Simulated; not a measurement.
System: Hf2N (fluorite prototype, strained and with displaced atoms), 3 atoms in the cell.

The calculation used an electronic-structure code, PBE with spin–orbit coupling, plane waves, PAW datasets (generated hard set).

Cutoff 700 eV; k-mesh 2×2×2 shifted by (0.5, 0.5, 0.5) steps; Fermi–Dirac smearing of 0.15 eV.

```xyz
3
Lattice="-2.7284 0.1638 2.7392 0.0834 2.9826 2.9864 -2.9003 2.9073 -0.0081" Properties=species:S:1:pos:R:3:forces:R:3 pbc="T T T" pressure_GPa=8.48
N    -3.4749    2.8047    3.3615   -0.1230    0.5272   -0.0959
Hf   -4.7713    4.5530    5.1371    1.4851   -2.5481   -3.3172
Hf   -7.3615    7.3868    7.7223   -1.3620    2.0209    3.4131
```

Forces are in eV/Å.

| Property | Result |
| --- | --- |
| Largest force | 4.439 eV/Å on Hf2 |
| Smearing term TS | 70.4 meV/atom |
| Gap on the mesh | none (metallic) |
| Valence electrons | 57 |
| Irreducible k-points | 4 |
| CPU time | of the order of 26 core-seconds on a shared host |

The stress includes the program's correction for the finite plane-wave basis.

The k-mesh is coarse, so these values belong to this mesh and can lie far from the converged ones. The elements were drawn onto a prototype; most such cells aren't known phases.
